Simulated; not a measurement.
**EuS2, relaxed from a fluorite start to space group I4/mmm (read at 0.02 Å)**

Computed with an electronic-structure code (plane waves, PAW, 420 eV cutoff): PBE+U (U_eff = 6 eV on Eu 4f), scalar-relativistic, collinear spin, Γ-centred 8×8×4 mesh, 0.05 eV Gaussian smearing; PAW files: the program's generated set soft_2.

```xyz
6
Lattice="0.0000 3.0021 3.0021 8.3400 3.0021 3.0021 8.3400 6.0043 0.0000" Properties=species:S:1:pos:R:3 pbc="T T T"
Eu    0.0000    0.0000    0.0000
S     2.0853    1.5011    1.5011
S     6.2546    4.5032    4.5032
Eu    4.1700    3.0021    0.0000
S     6.2546    4.5032    1.5011
S    10.4253    7.5054    4.5032
```

The cell came from substitution into a structure type; whether the compound takes it is for experiment to say.

Magnetic state: antiferromagnetic, site spin moments Eu 6.81, -6.81 μB.

The cell above was scaled in volume, and shape and atoms were relaxed at each volume within its symmetry. Energies are counted from the cell above.

```tsv
V (Å³/atom)	ΔE (meV/atom)	P from the stress (GPa)
23.678	12.49	3.06
24.053	6.41	2.13
24.555	1.53	1.00
25.056	0.00	0.00
25.557	1.49	-0.93
26.058	5.66	-1.74
26.810	16.43	-2.81
27.561	31.84	-3.73
```

Problem. Do the energies and the pressures agree? Compare −ΔE/ΔV between neighbouring points (1 meV/Å³ = 0.1602 GPa) with the mean of their pressures.

Solution. 
| interval (Å³/atom) | −ΔE/ΔV (GPa) | mean P (GPa) |
| --- | --- | --- |
| 23.68 to 24.05 | 2.6 | 2.6 |
| 24.05 to 24.55 | 1.6 | 1.6 |
| 24.55 to 25.06 | 0.5 | 0.5 |
| 25.06 to 25.56 | -0.5 | -0.5 |
| 25.56 to 26.06 | -1.3 | -1.3 |
| 26.06 to 26.81 | -2.3 | -2.3 |
| 26.81 to 27.56 | -3.3 | -3.3 |
They differ by 0.02 GPa at most.

Problem. What do the two routes give for V0, B0 and B0′?

Solution. A third-order Birch–Murnaghan fit of the energies: V0 = 25.05 Å³/atom, B0 = 48 GPa, B0′ = 4.4. A polynomial of P in ln V, with B = −dP/d ln V at P = 0: V0 = 25.05 Å³/atom, B0 = 48 GPa, B0′ = 4.3.

B0·V0 = 48.1 GPa × 25.05 Å³ = 7.52 eV/atom sets the scale: near the minimum ΔE ≈ ½ B0 V0 x², with x = V/V0 − 1, and a pressure of 0.5 GPa squeezes the volume by about 1 %. At the ends of the curve: x = −5.5 % predicts 11.3 meV/atom and the run gives 12.5; x = +10.0 % predicts 37.8 meV/atom and the run gives 31.8. Compression costs more and expansion less than the parabola says, since the crystal stiffens as it shrinks; B0′ measures that.

No spin–orbit coupling, a notable omission for heavy elements. The run wasn't fully tested for a lower electronic state. Site moments are of spin, integrated over atomic spheres.

Cost: 8 of the runs behind this (inputs of 6 atoms) took 45 to 85 s of wall time each (median 67 s), on 2 threads of Arm Neoverse V2. Launch command: `dft run input.yaml --threads 2 --pin off --max-ram 2662MiB --backend cpu --events-out ev --progress --plain --runs-dir out`. The hosts were shared, so the times are rough. The program was a development build.
